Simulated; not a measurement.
An unnamed-code run. Input:

Unnamed-code input:
```yaml
crystal:
  lattice:
    - [4.1526743553, 0.0, 0.0]
    - [-2.0763371777, 3.5963214853, 0.0]
    - [0.0, 0.0, 13.5926900314]
  atoms:
    - { symbol: In, position: [0.6666666667, 0.3333333333, 0.9999821931] }
    - { symbol: P, position: [0.6666666667, 0.3333333333, 0.1877204233] }
    - { symbol: In, position: [0.0, 0.0, 0.2501124631] }
    - { symbol: P, position: [0.0, 0.0, 0.4371849205] }
    - { symbol: In, position: [0.3333333333, 0.6666666667, 0.4999821931] }
    - { symbol: P, position: [0.3333333333, 0.6666666667, 0.6877204233] }
    - { symbol: In, position: [0.0, 0.0, 0.7501124631] }
    - { symbol: P, position: [0.0, 0.0, 0.9371849205] }
kpoints:
  mp_grid: { grid: [8, 8, 2] }
basis: { xc_grid: 2 }
hamiltonian:
  xc: pbesol
  pseudopotentials: { kind: paw }
scf:
  occupations: { method: gaussian, width: 0.01 }
relax:
  f_tol: 0.002
  max_steps: 60
  cell: { stress_tol: 0.008 }
output: { eigenvalues: true }
```

Output (shortened):

```
Relaxation: its limit of steps is 60 (relax.max_steps)
Pseudopotentials: kind: paw
Pseudopotential: In, paw, valence charge 13
Pseudopotential: P, paw, valence charge 5
Functional definition: PBEsol
Crystal: 8 atoms, lattice volume = 202.998 Å³
Basis set: ecut = 420 eV, 3903 PW (Γ), exchange–correlation on 60×60×192 points (8 copies of the dense FFT grid, shifted against one another)
Bands: 44, of which v1, the nominal top of the filled ones, is band 36 counted from 1 (35 counted from 0)
Symmetry: 12 space group operations
Space group: P63mc (ITA 186), of the structure as read, at distance tolerance 5.9e-5 Å
k-points: 20 of 128
PAW frozen core: In, regenerated for the run's functional, and the local potential with it
PAW frozen core: P, regenerated for the run's functional, and the local potential with it
Initial wavefunctions: pseudopotential atomic-orbital guess
Eigensolver: davidson
Functional: x = pbesol(κ = 0.804, μ = 0.12345679012345678), c = pbesol(β = 0.046)
all-band conjugate gradients solve this SCF's bands
SCF 1 converged in 7 iterations: F = -25063.446706 eV  dr2 = 3.56e-8
relax step   1: F+E_penalty+E_count = -25063.44670616 eV  Δ(F+E_penalty+E_count) = +0.000e0 eV  max|allowed force component| = 2.028e-3 eV/Å  Δτ_max = 0.0000 Å  P = +0.001 GPa  Ω = 202.998 Å³  (7 SCF iters, dr2 threshold 1.00e-7 eV, accepted)
density extrapolation: transplant  |δρ|_rms = 2.740e-2 e/Å³  SAD shift = 2.970e-4 e/Å³
Crystal: 8 atoms, lattice volume = 203.001 Å³
Initial density: handed on by an earlier stage of this run
Initial wavefunctions: those handed on with the density
SCF 2 converged in 4 iterations: F = -25063.446708 eV  dr2 = 7.92e-10
relax step   2: F+E_penalty+E_count = -25063.44670785 eV  Δ(F+E_penalty+E_count) = -1.695e-6 eV  max|allowed force component| = 5.203e-4 eV/Å  Δτ_max = 0.0002 Å  P =  0.000 GPa  Ω = 203.001 Å³  energy of the carried Pulay correction = -6.273e-7 eV  (4 SCF …
Crystal: 8 atoms, lattice volume = 203.001 Å³
Initial wavefunctions: pseudopotential atomic-orbital guess (no wavefunctions were taken with the density)
SCF 3 converged in 6 iterations: F = -25063.446706 eV  dr2 = 1.20e-12
relax step   3: F+E_penalty+E_count = -25063.44670582 eV  Δ(F+E_penalty+E_count) = +2.035e-6 eV  max|allowed force component| = 5.178e-4 eV/Å  Δτ_max = 0.0000 Å  P =  0.000 GPa  Ω = 203.001 Å³  stress off target by 5.80e-3 GPa  SCF on the basis re-selected at …
SCF converged after 6 iterations
Stability not checked: this state was not tested for a lower state beside it, because too few of the mixer's solves of this state at the end of the SCF gave a …
Free energy (F): -25063.446706 eV
Harris-Foulkes:  -25063.446706 eV  (|F-HF|=3.64e-12)
Internal energy: -25063.446706 eV  (E = F + TS)
E sigma→0 (E₀):  -25063.446706 eV
Fermi energy:    7.113443 eV
--- Per-component energies (eV) ---
  E_band       = -221.775996
  E_kinetic    = 1253.575426
  E_local      = -5620.954086  (includes V_loc(G=0)·N_el)
  E_nonlocal   = 1611.104847
  E_hartree    = 2211.051628
  E_xc         = -1096.156225
  E_vxc        = -640.293291  (∫ρ·V_xc dr)
  E_paw        = -18556.250050  (= ΣΔE_a)
  E_vpaw       = -1247.312311  (= ΣTr[D̂ρ^β])
  E_aug_tail   = 0.000116  (compensation charges beyond the density's cutoff)
  E_ewald      = -4866.946356
  E_core_change = 1.127994  (= ΣΔE_core)
  E_smearing   =  0.000000  (= −TS)
  E_closure    = 0.000000  (closes the sum)
  Σ components = -25063.446706   (vs F -25063.446706, Δ=0.00e0)
--- Forces (eV/Å), atoms counted from 1 ---
  atom   1  In     0.00000000     0.00000000    -0.00051781
  atom   2  P      0.00000000     0.00000000     0.00016262
  atom   3  In     0.00000000     0.00000000     0.00004382
  atom   4  P      0.00000000     0.00000000     0.00031142
  atom   5  In     0.00000000     0.00000000    -0.00051781
  atom   6  P      0.00000000     0.00000000     0.00016262
  atom   7  In     0.00000000     0.00000000     0.00004382
  atom   8  P      0.00000000     0.00000000     0.00031142
  max |Σ_I F_I| component: 1.11e-7 eV/Å
--- Stress (GPa, compression-positive) ---
        0.002470       0.000000       0.000000
        0.000000       0.002470       0.000000
        0.000000       0.000000      -0.005805
  P = ⅓ Tr σ = -0.0003 GPa (-0.003 kbar)
  The stress holds the Pulay correction. Without it, at fixed plane waves, as pw.x and ABINIT print it: P = -0.0370 GPa
  The stress includes an estimate of the error left by incomplete SCF convergence (largest component 0.0000 GPa).
--- Band table (eV; the first three rows and the last of 20) ---
  k-point 0: bands = ["-7.4727", "-7.4163", "-7.4143", "-7.3542", "-7.3510", "-7.3510", "-7.3404", "-7.3404", "-7.3282", "-7.3282", "-7.3207", "-7.3207", "-7.2108", "-7.2108", "-7.2076", "-7.2076", "-7.1942", "-7.1942", "-7.1876", "-7.1876", "-4.7046", …
  k-point 1: bands = ["-7.4562", "-7.4562", "-7.3725", "-7.3725", "-7.3466", "-7.3466", "-7.3466", "-7.3466", "-7.3236", "-7.3236", "-7.3236", "-7.3236", "-7.2094", "-7.2094", "-7.2094", "-7.2094", "-7.1907", "-7.1907", "-7.1907", "-7.1907", "-4.5275", …
  k-point 2: bands = ["-7.4792", "-7.4319", "-7.4268", "-7.3700", "-7.3473", "-7.3435", "-7.3315", "-7.3301", "-7.3212", "-7.3191", "-7.3140", "-7.3106", "-7.2176", "-7.2126", "-7.2087", "-7.2045", "-7.2000", "-7.1940", "-7.1917", "-7.1849", "-4.5458", …
  k-point 19: bands = ["-7.5044", "-7.5044", "-7.4876", "-7.4876", "-7.3084", "-7.3084", "-7.2916", "-7.2916", "-7.2832", "-7.2832", "-7.2688", "-7.2688", "-7.2244", "-7.2244", "-7.2065", "-7.2065", "-7.2026", "-7.2026", "-7.1848", "-7.1848", "-2.6307", …
  band table: 44 of 44 bands, residual norms ≤ 1.0e-3 eV
--- Relaxed structure (2 steps of the walk, 2 accepted, 1 SCFs on fresh bases) ---
  F+E_penalty+E_count = -25063.44670582 eV   max|allowed force component| = 5.178e-4 eV/Å   (the final SCF, on the basis selected at the relaxed cell)
to start a new deck from the relaxed geometry:
  cell:  # Å, volume = 203.0008 Å³
    - [4.152215190526213, 2.8864224841437406e-11, -9.854015515733033e-48]
    - [-2.0761075952881036, 3.595923836960911, 0.0]
    - [0.0, 0.0, 13.59588008049819]
  atoms:
    - { symbol: In, position: [0.6666666666666667, 0.3333333333333335, 0.9999955813332775] }
    - { symbol: P, position: [0.6666666666666667, 0.3333333333333335, 0.18771243225088127] }
    - { symbol: In, position: [0.0, 0.0, 0.25011662351738984] }
    - { symbol: P, position: [0.0, 0.0, 0.4371753628984517] }
    - { symbol: In, position: [0.3333333333333335, 0.666666666666667, 0.49999558133327743] }
    - { symbol: P, position: [0.3333333333333335, 0.666666666666667, 0.6877124322508813] }
    - { symbol: In, position: [0.0, 0.0, 0.7501166235173898] }
    - { symbol: P, position: [0.0, 0.0, 0.9371753628984518] }
```

Cost: about 28 core-seconds (a rough figure) on shared cores.

Space group P6_3mc. The start of the workflow was typed in or built on a structure type; the Crystallography Open Database copy checked does not list it. It is not the phase usual at ambient conditions (space group No. 216). The PBEsol relaxation kept the symmetry of its start; its stability against distortions is not shown here. Scalar-relativistic: spin–orbit coupling is off unless named, which matters more the heavier the elements.

Potentials: the later of the program's two PAW sets.

The unnamed code is a plane-wave DFT program.
